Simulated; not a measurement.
A run. Input:

Input:
```yaml
crystal:
  lattice:
    - [1.9366416961, 1.1181206046, 7.0603471915]
    - [-1.9366416961, 1.1181206046, 7.0603471915]
    - [0.0, -2.2362412091, 7.0603471915]
  atoms:
    - { symbol: Y, position: [0.4098878508, 0.4098878508, 0.4098878508] }
    - { symbol: Y, position: [0.5901121492, 0.5901121492, 0.5901121492] }
    - { symbol: Co, position: [0.8302278098, 0.8302278098, 0.8302278098] }
    - { symbol: Co, position: [0.1697721902, 0.1697721902, 0.1697721902] }
kpoints:
  mp_grid: { grid: [12, 12, 12] }
  band_path:
    path:
      - [[0.0, 0.0, 0.0], [0.5, 0.5, 0.5], [0.8166134237, 0.1833865763, 0.5]]  # Γ-T-H_2
      - [[0.5, -0.1833865763, 0.1833865763], [0.5, 0.0, 0.0], [0.0, 0.0, 0.0], [0.3416932882, -0.3416932882, 0.0]]  # H_0-L-Γ-S_0
      - [[0.6583067118, 0.0, 0.3416932882], [0.5, 0.0, 0.5], [0.0, 0.0, 0.0]]  # S_2-F-Γ
    npoints: 16
hamiltonian:
  xc: r2scan
  pseudopotentials: { kind: paw }
magnetization: { spin_polarized: true }
scf:
  n_extra_bands: 10
  convergence: { dr2_threshold: 0.0000000001 }
  occupations: { method: gaussian, width: 0.1 }
checkpoint: { write: metal.run }
output:
  forces: true
  stress: true
  eigenvalues: true
  cutoff_correction: 700 eV
  dos:
    e_range: [-15.0, 12.0]
    de: 0.05
    nscf_kmesh: { grid: [19, 19, 19] }
    projected: { site_lists: { cell: [Co, Y] } }
```

Output (shortened):

```
basis.fft_grid_basis auto: the FFT boxes are laid along the combinations [[1, 0, -1], [0, 1, -1], [0, 0, 1]] of the cell's own vectors, 3.873, 3.873 and 7.406 …
Pseudopotential: Y, paw, valence charge 11
Pseudopotential: Co, paw, valence charge 17
Functional definition: r2SCAN
Crystal: 4 atoms, lattice volume = 91.731 Å³
Basis set: ecut = 500 eV, 2317 PW (Γ), FFT grids on a1−a3, a2−a3, a3, exchange–correlation on 120×120×240 points (64 copies of the dense FFT grid, shifted against one another)
Bands: 38, of which v1, the nominal top of the filled ones, is band 28 counted from 1 (27 counted from 0)
Symmetry: 12 space group operations
Space group: R-3m (ITA 166), of the structure as read, at distance tolerance 4.5e-5 Å
k-points: 189 of 1728
SCF iter   1: F=—  HF=-17981.433216 eV  |F-HF|=—  |Δ(HF+E_count)|=         —  Δρ=2.81e-2 (↑2.71e-2 ↓2.81e-2)  dr2=1.54e1  dr2_τ=3.21e-2  dr2_m=1.73e-1  M=2.619 μB ∫|m|=3.368 μB  β_m=1.00  ethr=3.10e-3  ⟨swp⟩=6.0  Hψ=54288  notcnv=0
Mixer restart at iter 1: flushing history
preconditioner: auto → Kerker (q_TF=auto, 2.513 Å⁻¹)
spin=Collinear: Kerker preconditioning applied to the charge; magnetization (m = ρ↑ − ρ↓) channel mixes plain (no charge-response kernel on spin).
SCF iter   2: F=—  HF=-17982.207129 eV  |F-HF|=—  |Δ(HF+E_count)|=   7.74e-1  Δρ=2.29e-2 (↑1.99e-2 ↓2.29e-2)  dr2=1.18e1  dr2_τ=5.05e-3  dr2_m=5.38e-3  M=2.370 μB ∫|m|=3.472 μB  β_m=0.78  ethr=3.10e-3  ⟨swp⟩=2.0  Hψ=19779  notcnv=0  defer=1430  κ⁻¹=1.0e0(r=1)
SCF iter   3: F=—  HF=-17982.893123 eV  |F-HF|=—  |Δ(HF+E_count)|=   6.86e-1  Δρ=1.91e-2 (↑1.91e-2 ↓9.79e-3)  dr2=1.87e0  dr2_τ=9.82e-3  dr2_m=8.96e-2  M=1.936 μB ∫|m|=3.760 μB  β_m=1.00  ethr=3.10e-3  ⟨swp⟩=3.3  Hψ=26039  notcnv=0  defer=1433  κ⁻¹=5.3e-2(r=2)…
SCF iter   4: F=—  HF=-17981.508023 eV  |F-HF|=—  |Δ(HF+E_count)|=    1.39e0  Δρ=1.25e-2 (↑1.25e-2 ↓1.15e-2)  dr2=1.51e-1  dr2_τ=1.15e-2  dr2_m=6.37e-3  M=2.044 μB ∫|m|=3.733 μB  β_m=1.00  ethr=3.10e-3  ⟨swp⟩=2.7  Hψ=20836  notcnv=0  defer=1243  κ⁻¹=1.9e-2(r=3)
SCF iter   5: F=—  HF=-17982.204256 eV  |F-HF|=—  |Δ(HF+E_count)|=         —  Δρ=1.27e-2 (↑7.15e-3 ↓1.27e-2)  dr2=2.00e-1  dr2_τ=3.37e-3  dr2_m=8.96e-3  M=2.255 μB ∫|m|=3.758 μB  β_m=1.00  ethr=2.70e-4  ⟨swp⟩=2.2  Hψ=26362  notcnv=0  defer=1237
Mixer restart at iter 5: flushing history
SCF iter   6: F=—  HF=-17982.558023 eV  |F-HF|=—  |Δ(HF+E_count)|=   3.54e-1  Δρ=1.02e-2 (↑6.23e-3 ↓1.02e-2)  dr2=2.39e-1  dr2_τ=3.25e-3  dr2_m=3.94e-3  M=2.314 μB ∫|m|=3.831 μB  β_m=1.00  ethr=2.70e-4  ⟨swp⟩=2.0  Hψ=21359  notcnv=0  defer=1234  κ⁻¹=1.0e0(r=1)…
SCF iter   7: F=—  HF=-17982.409712 eV  |F-HF|=—  |Δ(HF+E_count)|=   1.48e-1  Δρ=1.11e-2 (↑6.88e-3 ↓1.11e-2)  dr2=2.37e-1  dr2_τ=4.15e-3  dr2_m=4.63e-3  M=2.292 μB ∫|m|=3.792 μB  β_m=1.00  ethr=2.70e-4  ⟨swp⟩=2.0  Hψ=16813  notcnv=0  defer=1233  κ⁻¹=1.5e-2(r=2)
SCF iter   8: F=—  HF=-17982.987019 eV  |F-HF|=—  |Δ(HF+E_count)|=   5.77e-1  Δρ=1.22e-3 (↑9.99e-4 ↓1.22e-3)  dr2=1.34e-2  dr2_τ=4.28e-4  dr2_m=2.56e-4  M=2.394 μB ∫|m|=4.105 μB  β_m=1.00  ethr=2.70e-4  ⟨swp⟩=2.5  Hψ=28148  notcnv=0  defer=1227  κ⁻¹=4.4e-4(r=3)
SCF iter  32: F=-17983.014576 eV  HF=-17983.014576 eV  |F-HF|=2.91e-11  |Δ(HF+E_count)|=    0.00e0  Δρ=1.17e-7 (↑7.71e-8 ↓1.17e-7)  dr2=4.74e-11  dr2_τ=1.16e-13  dr2_m=4.92e-13  M=2.395 μB ∫|m|=4.095 μB  ethr=1.00e-12  ⟨swp⟩=9.8  Hψ=66721  notcnv=0
SCF 1 converged in 32 iterations: F = -17983.014576 eV  dr2 = 4.74e-11
Stability not checked (another_mixer)
NSCF: frozen V_eff on 115 k-points
NSCF: frozen V_eff on 670 k-points
SCF converged after 32 iterations
Magnetization: 2.3954 μB (29.1977 up, 26.8023 down)
Absolute magnetization: 4.0978 μB (∫|ρ↑−ρ↓|, with the PAW one-centre terms)
Spin contamination: 0.5341 ħ² per cell (⟨S²⟩ above its minimum at these occupations)
Per-site moments (μB) at R_I (Å): [(-0.09988792570304995, 1.1953266264668314), (-0.09988792570305034, 1.1953266264668314), (1.5463155504009707, 0.9240443651467886), (1.5463155504009707, 0.9240443651467886)]
Free energy (F): -17983.014576 eV
Harris-Foulkes:  -17983.014576 eV  (|F-HF|=2.91e-11)
Internal energy: -17983.002099 eV  (E = F + TS)
E sigma→0 (E₀):  -17983.008338 eV
Entropy (-TS):   -0.012477 eV (-3.119 meV/atom)
Estimated correction to a cutoff of 700 eV: -0.006977 eV
Fermi energy:    11.022326 eV
--- Per-component energies (eV) ---
  E_band       = -1023.353160
  E_kinetic    = 1522.597308
  E_local      = -12299.312507  (includes V_loc(G=0)·N_el)
  E_nonlocal   = 1011.084079
  E_hartree    = 5356.688196
  E_xc         = -651.054153
  E_vxc        = -904.140590  (∫ρ·V_xc dr)
  E_paw        = -8734.035218  (= ΣΔE_a)
  E_vpaw       = -1121.122591  (= ΣTr[D̂ρ^β])
  E_aug_tail   = 0.000077  (compensation charges beyond the density's cutoff)
  E_vtau       = 54.163747  (kinetic-family band-sum trace: ∫τ·v_τ [+ j·A + Jᵃ·Aᵃ] dr)
  E_ewald      = -4188.071562
  E_core_change = -0.898319  (= ΣΔE_core)
  E_smearing   = -0.012477  (= −TS)
  E_closure    =  0.000000  (closes the sum)
  Σ components = -17983.014576   (vs F -17983.014576, Δ=0.00e0)
  [band-id]    e_kinetic+e_local+e_nonlocal+2·e_hartree+e_vxc+e_vpaw+e_augmentation_tail+e_vtau = -1023.354086   (vs E_band -1023.353160, Δ=-9.26e-4)
--- Forces (eV/Å), atoms counted from 1 ---
  atom   1  Y      0.00000000     0.00000000     0.00001467
  atom   2  Y      0.00000000     0.00000000    -0.00001467
  atom   3  Co     0.00000000     0.00000000     0.00023926
  atom   4  Co     0.00000000     0.00000000    -0.00023926
  max |Σ_I F_I| component: 1.16e-18 eV/Å
--- Stress (GPa, compression-positive) ---
        0.003381       0.000000       0.000000
        0.000000       0.003381       0.000000
        0.000000       0.000000      -0.000851
  P = ⅓ Tr σ = 0.0020 GPa (0.020 kbar)
--- Band table (eV; the first three rows and the last of 378) ---
  k-point 0 ↑: bands = ["-88.9168", "-88.8207", "-50.8599", "-50.8599", "-50.6975", "-50.6236", "-50.5443", "-50.5443", "-33.2202", "-33.2035", "-12.6360", "-12.4476", "-12.4476", "-12.4398", "-12.4398", "-12.4095", "4.4793", "7.0144", "7.1697", "7.1697", …
  k-point 1 ↑: bands = ["-88.9154", "-88.8221", "-50.8618", "-50.8561", "-50.6963", "-50.6249", "-50.5482", "-50.5425", "-33.2188", "-33.2026", "-12.6311", "-12.4645", "-12.4540", "-12.4517", "-12.4426", "-12.4087", "4.5910", "7.0669", "7.1552", "7.1586", …
  k-point 2 ↑: bands = ["-88.9112", "-88.8264", "-50.8667", "-50.8449", "-50.6927", "-50.6288", "-50.5594", "-50.5376", "-33.2150", "-33.2001", "-12.6180", "-12.5085", "-12.4918", "-12.4625", "-12.4507", "-12.4090", "4.9130", "7.0924", "7.1312", "7.1875", …
  k-point 188 ↓: bands = ["-86.4338", "-86.3266", "-48.4348", "-48.4348", "-48.2473", "-48.1622", "-48.0765", "-48.0765", "-33.2874", "-33.2842", "-12.6526", "-12.6503", "-12.5280", "-12.5280", "-12.5043", "-12.5043", "4.3001", "6.9177", "7.8423", "9.0905", …
```

Cost: very roughly 7 core-minutes on shared cores.

The first step of the workflow began from a Materials Project structure, measured or hypothetical; the Crystallography Open Database copy checked does not list it. Its standing as an ambient phase is unchecked. Symmetry was held in the r²SCAN relaxation; its stability against distortions is not shown here. The run started spin-polarised, from site moments left out of the input above, and ended ferrimagnetic. This order was chosen from 2 collinear starts compared on coarse meshes (ties went to the first, and starts can fall back to one state), not a proven ground state. Other orbital occupations within this spin state were not tried. For itinerant 3d metals, meta-GGAs of the SCAN family and hybrids are commonly reported to give too large moments. Scalar-relativistic: spin–orbit coupling is off unless named, which matters more the heavier the elements.

Potentials: the later of the program's two PAW sets.

The program is a plane-wave DFT code.
